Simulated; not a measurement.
MgCN₂:
```
CELL_PARAMETERS angstrom
      1.63061     0.94143     4.71539
     -1.63061     0.94143     4.71539
      0.00000    -1.88287     4.71539
ATOMIC_POSITIONS crystal
  Mg 0.00000 0.00000 0.00000
  C  0.50000 0.50000 0.50000
  N  0.41310 0.41310 0.41310
  N  0.58690 0.58690 0.58690
```

Relaxed with PBEsol. Plane-wave PAW PBEsol gives a gap of 3.67 eV.

**Question.** What gap does HSE06 give on the same cell (PAW)?

**Answer.** 5.02 eV, 1.35 eV more. The hybrid was solved on a coarser mesh and at special points; its gap is the smallest among all of these.

```tsv
k	v1 PBEsol	c1 PBEsol	v1 HSE06	c1 HSE06
Γ	-0.52	4.11	…	…
T	0.00	4.49	…	…
L	-1.15	3.67	-1.24	5.02
F	-0.39	5.05	-0.42	6.52
S0	-1.45	4.46	…	…
H0	-1.45	4.67	…	…
```

**Question.** Top valence (v1) and lowest conduction level (c1) in eV from each method's valence maximum (which need not be a listed point): supply the withheld HSE06 values.

**Answer.** 
- S0, v1 HSE06: -1.56
- S0, c1 HSE06: 5.88
- Γ, v1 HSE06: -0.57
- Γ, c1 HSE06: 5.53
- H0, v1 HSE06: -1.56
- H0, c1 HSE06: 6.10
- T, v1 HSE06: 0.00
- T, c1 HSE06: 5.91

Cost on shared cores: the PBEsol run (SCF on a 10×10×10 mesh, then bands and DOS) about 25 core-seconds (a rough figure), the HSE06 run (SCF on 7×7×7, then a few points) around 5 core-minutes (rough); the tasks are unlike.

Space group R-3m. The first step of the workflow began from a Materials Project structure, measured or hypothetical; the Crystallography Open Database copy checked does not list it. Whether it is the stable phase at ambient conditions was not checked. Symmetry was held in the PBEsol relaxation; of distortions, only those at the zone centre were tested.

Potentials: the later of the program's two PAW sets.
